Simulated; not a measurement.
**SiTeS: competing structures**

The calculation used an electronic-structure code, DFT PBE, scalar-relativistic, plane waves, PAW. All cells share a 420 eV cutoff and Γ-centred k meshes spaced at most about 0.3 Å⁻¹ (about 0.25 or finer for metals, 2π included). No spin polarisation.

Formation energies are uncorrected and refer to the elements' standard structures at the same level.

These are static total energies at zero pressure. Larger cells and other orderings weren't all tried, so the list isn't exhaustive. No dispersion correction is applied, so the spacing and binding between layers, chains or molecules are poorly described (P4mm), and this can change margins and order among such cells. Spin–orbit coupling, which can matter for Te, is left out. The zero gap of P4/mmm at 21.8 Å³/atom, P4mm, P-6m2 at 21.0 Å³/atom, P-6m2 at 21.6 Å³/atom, P4/mmm at 25.8 Å³/atom may come from the functional, which often closes small gaps. The reference forms of S and Te are held partly by dispersion forces, which this level lacks.

Invented guesses were relaxed alike, and ends that match in structure were merged. ΔE counts from the first row. Coordination counts S atoms around Si and Te (those within 1.25 times the shortest such distance or 1.15 times the sum of covalent radii, 1.27 where that leaves under three; the shortest distance is added where it exceeds 1.18 times the sum of covalent radii). The ends were matched against large subsets of the Crystallography Open Database and the Materials Project, so a missing match doesn't prove that a structure is unreported.

| # | reached from | type and space group | atoms | Å³/atom | coordination | ΔE (meV/atom) | gap on mesh (eV) | in databases |
| --- | --- | --- | --- | --- | --- | --- | --- | --- |
| 1 | random cell | P4/mmm (No. 123) | 3 | 21.8 | Si 4, Te 8 from 3.7 Å | 0 | 0.00 | no match |
| 2 | random cell | P4mm (No. 99) | 3 | 26.0 | Si 4, Te 2 from 4.0 Å | 177 | 0.00 | no match |
| 3 | BaLiP type (P-6m2) | P-6m2 (No. 187) | 3 | 21.0 | Si 3, Te 6 from 3.2 Å | 475 | 0.00 | no match |
| 4 | CaPPt type (P-6m2) | P-6m2 (No. 187) | 3 | 21.6 | Si 6 from 3.2 Å, Te 3 | 702 | 0.00 | no match |
| 5 | random cell | P4/mmm (No. 123) | 3 | 25.8 | Si 2, Te 4 | 726 | 0.00 | no match |

The lowest: Space group P4/mmm (No. 123), tetragonal, a = 3.373 Å, c = 5.744 Å. Si is surrounded by 4 S at 2.38 Å and 2 Te at 2.87 Å; around Te lie 2 Si at 2.87 Å, 4 Te at 3.37 Å and 8 S at 3.73 Å; S is surrounded by 4 Si at 2.38 Å, 4 S at 3.37 Å and 8 Te at 3.73 Å. Its energy over the elements is +0.03 eV/atom. A positive value: parting into the elements would lower its energy. An observed structure of this formula, if there is one, may be missing.

```yaml
crystal:
  lattice:
    - [3.37284, 0.00000, 0.00000]
    - [0.00000, 3.37284, 0.00000]
    - [0.00000, 0.00000, 5.74365]
  atoms:
    - { symbol: Si, position: [0.00000, 0.00000, 0.00000] }
    - { symbol: Te, position: [0.00000, 0.00000, 0.50000] }
    - { symbol: S, position: [0.50000, 0.50000, 0.00000] }
```

The second: Space group P4mm (No. 99), tetragonal, a = 3.102 Å, c = 8.108 Å. Si is surrounded by 4 S at 2.43 Å; Te is surrounded by 4 Te at 3.10 Å; around S lie 4 Si at 2.43 Å and 4 S at 3.10 Å. The shortest distance is 2.38 Å (Si–S) in the first and 2.43 Å (Si–S) in the second. Cells relaxed within their symmetry can be saddle points.

```
Si Te S
1.0
     3.10218    0.00000    0.00000
     0.00000    3.10218    0.00000
     0.00000    0.00000    8.10819
Si Te S
1 1 1
Direct
  0.50000 0.50000 0.11313
  0.00000 0.00000 0.48717
  0.00000 0.00000 0.98317
```

Some structure types and database cells were kept out of the candidates from the start, so a known form may be missing.
